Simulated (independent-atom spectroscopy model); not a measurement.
Simulated survey. Each area is atoms × Dirac-Hartree-Slater cross section × dipole angular factor (unpolarised light) × TPP-2M mean free path, with flat transmission and tabulated elemental binding energies, so there are no chemical shifts. The TPP-2M gap parameter is 0.3 eV. At this photon energy non-dipole terms are ignored and TPP-2M is extrapolated. Listed are full shells bound by more than 14 eV, with kinetic energy above 150 eV and area above 1 % of the strongest (a doublet is listed only if both partners pass the cuts on binding and kinetic energy, and then whole if its stronger partner passes 1 %); Auger lines and the 2s levels of N, O and F are left out, and shallow levels are bands in real solids. Conditions: photon energy 5414.7 eV, 54.7° between source and analyser; density 6.82 g/cm³.

Question: Which composition gives this spectrum?

| binding energy (eV) | relative intensity |
| --- | --- |
| 23.8 | 3.9 |
| 26.9 | 3.0 |
| 92.6 | 5.6 |
| 119.0 | 3.0 |
| 157.0 | 6.4 |
| 159.3 | 2.7 |
| 160.7 | 6.2 |
| 162.3 | 5.2 |
| 166.5 | 3.4 |
| 229.6 | 6.6 |
| 440.1 | 28.7 |
| 464.0 | 21.4 |
| 678.8 | 26.2 |
| 805.2 | 13.2 |
| 939.0 | 10.2 |
| 1433.9 | 38.1 |
| 1474.3 | 20.6 |
| 1652.0 | 31.6 |
| 2580.0 | 100.0 |
| 2688.0 | 71.9 |
| 3177.0 | 57.7 |
| 3696.0 | 21.9 |
| 3999.0 | 12.7 |

In this model the signal per atom, relative to the largest, is 1.00 for the peak at 2580.0, 0.254 for the peak at 1433.9.

A. BiSe₂
B. Bi₂Se₃
C. Bi₄Se₃
D. Bi₂Se

Answer: B. Assignments: 23.8 Bi 5d5/2, 26.9 Bi 5d3/2, 92.6 Bi 5p3/2, 119.0 Bi 5p1/2, 157.0 Bi 4f7/2, 159.3 Bi 5s, 160.7 Se 3p3/2, 162.3 Bi 4f5/2, 166.5 Se 3p1/2, 229.6 Se 3s, 440.1 Bi 4d5/2, 464.0 Bi 4d3/2, 678.8 Bi 4p3/2, 805.2 Bi 4p1/2, 939.0 Bi 4s, 1433.9 Se 2p3/2, 1474.3 Se 2p1/2, 1652.0 Se 2s, 2580.0 Bi 3d5/2, 2688.0 Bi 3d3/2, 3177.0 Bi 3p3/2, 3696.0 Bi 3p1/2, 3999.0 Bi 3s. Intensity over signal per atom gives Bi 100.0/1.00 ≈ 100, Se 38.1/0.254 ≈ 150, in the ratio 2 : 3.
